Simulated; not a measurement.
Relaxed HgSe (zinc blende):

```
CELL_PARAMETERS angstrom
      0.00000     3.06666     3.06666
      3.06666     0.00000     3.06666
      3.06666     3.06666     0.00000
ATOMIC_POSITIONS crystal
  Se 0.25000 0.25000 0.25000
  Hg 0.00000 0.00000 0.00000
```

Scan: atom 2 (Hg, nearest neighbour Se at 2.656 Å; its periodic images, 4.3 Å or more away, move with it) is displaced along Cartesian [111], direction (0.577, 0.577, 0.577) in Cartesian axes, by s. The other atoms stay.

Calculation: PBEsol (plane waves to 420 eV, PAW, scalar-relativistic). k mesh 8×8×8 (Γ-centred), Fermi-Dirac smearing 0.05 eV. E stands for the smeared free energy. With partly filled bands, energies and forces of such displacements shift with the k mesh and the smearing. At this level the bands of HgSe touch or barely overlap. HgSe was relaxed with its symmetry unable to fall. Spin-orbit coupling is left out, though Hg is heavy. The zero of ΔE is the undisplaced structure. The last digit holds for this mesh only.

```tsv
s (Å)	ΔE (meV/cell)
-0.270	78.6
-0.216	53.9
-0.162	32.7
-0.108	15.7
-0.054	4.3
0.000	0.0
0.054	5.2
0.108	22.8
0.162	withheld
0.216	112.8
0.270	196.3
```

**Question.** Fit a polynomial form (powers 2, 3, 4) to the given rows and predict ΔE at s = 0.162.

**Answer.** Least squares on the 10 given rows: ΔE = (1618)·s² + (2974)·s³ + (3667)·s⁴, in meV/cell with s in Å; root-mean-square residual 0.32 meV/cell. At 0.162 the fit gives 57.6 meV/cell; the calculation gives 57.0 meV/cell, so the interpolation is off by 0.6 (+1.1 %). The quadratic term alone would give 42.5 meV/cell.

(For displaced atoms, the force is minus the slope of the energy, and its curvature is a force constant, which sets phonon frequencies.)
